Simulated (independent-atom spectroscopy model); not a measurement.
# X-ray reflectivity of V / WSe₂ / SiO₂

Model calculation of the specular X-ray reflectivity by Parratt recursion with Névot-Croce roughness and Henke factors; no beam divergence or background; θ is the grazing angle of incidence, not 2θ. Photon energy 8047.8 eV; layers from the top.

| layer | density (g/cm³) | thickness (nm) | roughness of its top (nm) |
| --- | --- | --- | --- |
| V | 5.81 | 4.48 | 0.43 |
| WSe₂ | 8 | 4.84 | 0.13 |
| SiO₂ | 2.2 | substrate | 0.59 |

(θ (°), log₁₀ R): (0.100, -0.02), (0.150, -0.04), (0.200, -0.06), (0.250, -0.13), (0.300, -0.24), (0.350, -0.40), (0.400, -0.64), (0.450, -1.01), (0.500, -1.55), (0.550, -2.49), (0.600, -3.50), (0.650, -2.43), (0.700, -2.19), (0.750, -2.16), (0.800, -2.26), (0.850, -2.46), (0.900, -2.78), (0.950, -3.22), (1.000, -3.66), (1.050, -3.56), (1.100, -3.32), (1.150, -3.20), (1.200, -3.20), (1.250, -3.29), (1.300, -3.48), (1.350, -3.79), (1.400, -4.30), (1.450, -5.32), (1.500, -5.00), (1.550, -4.42), (1.600, -4.19), (1.650, -4.12), (1.700, -4.15), (1.750, -4.27), (1.800, -4.45), (1.850, -4.68), (1.900, -4.85), (1.950, -4.86), (2.000, -4.79), (2.050, -4.73)

The reflectivity stays below one half from 0.35° on. Away from its ends the grid shows 4 minima deeper than 0.02 in log₁₀ R, and log₁₀ R is -4.7 at 2.05°.
